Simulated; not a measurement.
I:
```
CELL_PARAMETERS angstrom
      3.75277    -2.19668     0.00000
      3.75277     2.19668     0.00000
      0.00000     0.00000     9.62407
ATOMIC_POSITIONS crystal
  I  0.82645 0.17355 0.12276
  I  0.17355 0.82645 0.87724
  I  0.32645 0.67355 0.37724
  I  0.67355 0.32645 0.62276
```

Relaxed with PBEsol.

Q: Which orbitals make up the states near the band edges in DFT-PBEsol with PAW potentials?

A: Top 1 eV of the valence band: I 5p 98 %. Bottom 1 eV of the conduction band: I 5p 96 %. Projections are on Löwdin-orthogonalised atomic valence shells; empty p or d shells of many metals are not among them.

Q: Tabulate the density of states.

A: States/eV per cell of 4 atoms, in 0.25 eV bins, energy from the valence-band maximum.

```tsv
E (eV)	total	I 5p	I 5s
-7.85	0.00	0.00	0.00
-7.60	0.00	0.00	0.00
-7.35	0.00	0.00	0.00
-7.10	0.00	0.00	0.00
-6.85	0.00	0.00	0.00
-6.60	0.00	0.00	0.00
-6.35	0.00	0.00	0.00
-6.10	0.00	0.00	0.00
-5.85	0.00	0.00	0.00
-5.60	0.00	0.00	0.00
-5.35	0.00	0.00	0.00
-5.10	0.22	0.22	0.00
-4.85	3.97	3.90	0.05
-4.60	5.09	4.96	0.10
-4.35	2.72	2.61	0.08
-4.10	1.24	1.18	0.05
-3.85	1.66	1.58	0.07
-3.60	2.63	2.53	0.08
-3.35	3.36	3.25	0.09
-3.10	3.33	3.24	0.07
-2.85	3.31	3.22	0.07
-2.60	3.59	3.50	0.07
-2.35	4.07	3.97	0.06
-2.10	5.15	5.04	0.07
-1.85	5.40	5.29	0.06
-1.60	5.13	5.02	0.06
-1.35	5.20	5.06	0.08
-1.10	5.54	5.41	0.07
-0.85	5.84	5.73	0.05
-0.60	6.63	6.52	0.05
-0.35	4.49	4.40	0.05
-0.10	1.45	1.41	0.02
0.15	0.00	0.00	0.00
0.40	0.00	0.00	0.00
0.65	0.00	0.00	0.00
0.90	1.35	1.28	0.04
1.15	2.70	2.57	0.07
1.40	3.82	3.66	0.06
1.65	4.28	4.13	0.04
1.90	2.72	2.65	0.02
2.15	1.12	1.10	0.01
2.40	0.00	0.00	0.00
2.65	0.00	0.00	0.00
2.90	0.00	0.00	0.00
3.15	0.00	0.00	0.00
3.40	0.00	0.00	0.00
3.65	0.00	0.00	0.00
3.90	0.00	0.00	0.00
4.15	0.00	0.00	0.00
4.40	0.00	0.00	0.00
4.65	0.22	0.00	0.00
4.90	0.68	0.01	0.00
5.15	1.63	0.01	0.00
5.40	2.83	0.02	0.00
5.65	3.75	0.03	0.00
```

Space group Cmce (molecular I2 type). Symmetry was held in the PBEsol relaxation. A crystal of weakly bound units computed without a dispersion correction: the cell and the soft elastic constants depend strongly on that. Scalar-relativistic: spin–orbit coupling is off unless named, which matters more the heavier the elements.

Potentials: the earlier of the program's two PAW sets. The files were generated under PBE; for other functionals the program regenerates the frozen cores, and for LDA and PBEsol the local potential too.
